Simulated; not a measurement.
**AgAt (space group Fm-3m, from a cell of AgI)**

Level of theory: DFT, PBEsol, scalar-relativistic, no spin polarisation; plane waves to 600 eV with PAW datasets, 8×8×8 k-mesh, Gaussian smearing of 0.05 eV. The datasets are the program's generated set soft_2.

```xyz
2
Lattice="0.0000 3.0686 3.0686 3.0686 0.0000 3.0686 3.0686 3.0686 0.0000" Properties=species:S:1:pos:R:3 pbc="T T T"
Ag    0.0000    0.0000    0.0000
At    3.0686    3.0686    3.0686
```

The start was a prototype's sites filled with these elements, not a measured cell.

The cell is relaxed to zero pressure at this level.

The cell has space group Fm-3m (read at 0.01 Å). In it the stress is 0.01, 0.01, 0.01, 0.00, 0.00, 0.00 GPa and the largest force component 0.000 eV/Å. Each change below starts from this cell, without further relaxation. Stress is in GPa, positive in compression, in the order xx, yy, zz, yz, xz, xy; energies are counted from the cell above and are free energies with the smearing's entropy, which match forces and stress in a metal.

Question: What happens when atom 2 (At) is moved by 0.20 Å along z?

Answer: The energy changes by 25.1 meV per cell, and the force on it along the shift is -0.285 eV/Å (−F/u = 1.42 eV/Å²). Stress: -0.01, -0.01, 1.87, 0.00, 0.00, 0.00.
```tsv
atom	Fx (eV/Å)	Fy	Fz
Ag1	0.000	0.000	0.285
At2	0.000	0.000	-0.285
```
In a harmonic crystal the energy would rise by −½F·u = ½ × 1.42 × 0.20² eV = 28.5 meV, close to the run's value; the rest is anharmonic or numerical.

Question: What stress follows from an engineering strain of -1 % in xx, atoms carried along?

Answer: 0.71, 0.34, 0.34, 0.00, 0.00, 0.00 GPa; the energy changes by 1.3 meV per cell.
The change of the stress over the strain gives a clamped-atom stiffness of about 70 GPa for this component, a secant value that lies under the elastic constant in tension and over it in compression, by several per cent for each per cent of strain.
In a harmonic crystal the energy would rise by V(½Cε² − σ₀ε), with σ₀ the stress of the unstrained cell, = 1.3 meV, close to the run's value; the rest has the sign of the anharmonic part, which a secant stiffness overstates.

For elements this heavy, spin–orbit coupling would shift levels and gaps; it isn't included here. The cutoff lies a little under the one recommended for one of the datasets.

Timing: 3 timed runs behind this (PBEsol single point; inputs of 2 atoms) took 3.1 to 7.5 s of wall time each, on 4 threads (processor not recorded). Launch command: `dft run input.yaml --threads 4 --pin off --max-ram 4096MiB --backend cpu --events-out ev --progress --plain --runs-dir out`. The program was a development build.
